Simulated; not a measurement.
Relaxing V2MoS6

Theory: DFT PBEsol, scalar-relativistic, plane waves, PAW. Settings: 420 eV cutoff, 8×8×6 k-mesh, Gaussian smearing of 0.10 eV, collinear spin.

What was changed: 2 of 3 Mo sites taken by V, cell and atoms relaxed.

The starting moments were lost, and the run ended without a moment.

Command:

```bash
dft run input.yaml --threads 2 --pin off --max-ram 5120MiB --backend cpu --events-out ev --progress --plain --runs-dir out
```

Input:

```yaml
crystal:
  lattice:
    - [0.0, -5.4196075103, 0.0]
    - [4.6935177824, -2.7098037551, 0.0]
    - [0.0, -1.8065358368, 5.9669470906]
  atoms:
    - { symbol: V, position: [0.6670109096, 0.6666666667, 0.9989672713], spin: 0.45 }
    - { symbol: Mo, position: [0.3336775762, 0.3333333333, 0.9989672713] }
    - { symbol: V, position: [0.0003442429, 1.0, 0.9989672713], spin: 0.45 }
    - { symbol: S, position: [0.2495784239, 0.6666666667, 0.2512647284] }
    - { symbol: S, position: [0.9162450905, 0.3333333333, 0.2512647284] }
    - { symbol: S, position: [0.5829117572, 1.0, 0.2512647284] }
    - { symbol: S, position: [0.4174096666, 0.6666666667, 0.7477710003] }
    - { symbol: S, position: [0.0840763332, 0.3333333333, 0.7477710003] }
    - { symbol: S, position: [0.7507429999, 1.0, 0.7477710003] }
basis:
  ecutwfc: 420
kpoints:
  mp_grid: { grid: [8, 8, 6] }
hamiltonian:
  xc: pbesol
scf:
  occupations: { method: gaussian, width: 0.1 }
output:
  forces: true
  stress: true
  eigenvalues: true
  populations: true
magnetization:
  spin_polarized: true
relax:
  adjacent_minimum: "off"
  f_tol: 0.015
  max_steps: 60
  cell: { stress_tol: 0.15 }
```

F is the free energy. 

Steps:

```
step F − F(1) (eV) largest force component (eV/Å) V (Å³/atom) P (GPa)
   1         0.0000                           0.528       16.865     0.11
   2        -0.0661                           0.080       16.663    -0.79
   3        -0.0682                           0.039       16.509     0.00
   4        -0.0686                           0.007       16.555     0.02
   5        -0.0683                           0.007       16.555     0.01
```

Relaxed structure:

```cif
data_structure
_symmetry_space_group_name_H-M 'P 1'
_symmetry_Int_Tables_number 1
_cell_length_a 5.4280
_cell_length_b 5.4277
_cell_length_c 6.1141
_cell_angle_alpha 81.483
_cell_angle_beta 72.771
_cell_angle_gamma 59.998
_cell_volume 149.00
loop_
_atom_site_label
_atom_site_type_symbol
_atom_site_fract_x
_atom_site_fract_y
_atom_site_fract_z
_atom_site_occupancy
V1 V 0.66704 0.66665 0.99890 1
Mo1 Mo 0.33363 0.33333 0.99898 1
V2 V 0.00036 0.00001 0.99890 1
S1 S 0.24831 0.67382 0.25527 1
S2 S 0.90757 0.33333 0.25525 1
S3 S 0.58880 0.99284 0.25527 1
S4 S 0.41872 0.67385 0.74393 1
S5 S 0.07832 0.33333 0.74357 1
S6 S 0.75923 0.99282 0.74393 1
```

Symmetry: Cm, No. 8, monoclinic system. The conventional cell has a = 5.428 Å, b = 9.401 Å, c = 6.114 Å, α = 90.00°, β = 107.23°, γ = 90.00°. V (site symmetry 1) is surrounded by 6 S at 2.33 Å. Mo (site symmetry m) is surrounded by 6 S at 2.37 to 2.38 Å. S (site symmetry 1) is surrounded by 2 V at 2.33 Å and 1 Mo at 2.38 Å. S (site symmetry m) is surrounded by 2 V at 2.33 Å and 1 Mo at 2.38 Å. S (site symmetry 1) is surrounded by 2 V at 2.33 Å and 1 Mo at 2.37 Å. Around S (site symmetry m) lie 2 V at 2.33 Å and 1 Mo at 2.38 Å.

The run converged. Time: 7.9 min on 2 threads of Arm Neoverse V2, on a shared host, peak memory 1.4 GiB.